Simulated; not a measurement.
# From formation energies to a reaction energy: ScCu3

All numbers below come from DFT PBE, scalar-relativistic, plane waves, PAW. Settings: cutoff 420 eV, Γ-centred meshes spaced at most about 0.3 Å⁻¹, and about 0.25 Å⁻¹ or finer for metals (2π included), Gaussian smearing. No spin polarisation.

Energies over the elements count from the elements' standard structures at the same level, with no fitted energy shifts.

All energies are static (0 K, no zero-point motion).

A trial structure of ScCu3 (reached from: random cell; relaxed: space group P6/mmm (No. 191), a = 5.338 Å, c = 2.519 Å) has a formation energy of 0.400 eV/atom. At its composition the lowest mixture among the elements and 3 reference phases computed alike (others may be missing) consists of these:

```json
{"phase": "Cu (solid)", "source": "element", "ΔE_f (eV/atom)": "0.000"}
{"phase": "ScCu2 (I4/mmm)", "source": "Materials Project", "ΔE_f (eV/atom)": "-0.264"}
```

**Question.** Write the balanced decomposition and find its energy per atom, per formula unit and per mole of formula units.

**Answer.** Balancing Sc and Cu gives ScCu3 → Cu + ScCu2. The left side holds 4 atoms, and the products take 1/4 (Cu) and 3/4 (ScCu2) of them. The mixture therefore lies at 1/4 × (0.000) + 3/4 × (-0.264) = -0.198 eV/atom. The reaction energy is -0.198 − (0.400) = -0.598 eV/atom. Times 4 atoms that is -2.392 eV per ScCu3, and times 96.485 it is -231 kJ per mole of ScCu3. Decomposition is downhill, so the trial structure is unstable against this mixture.
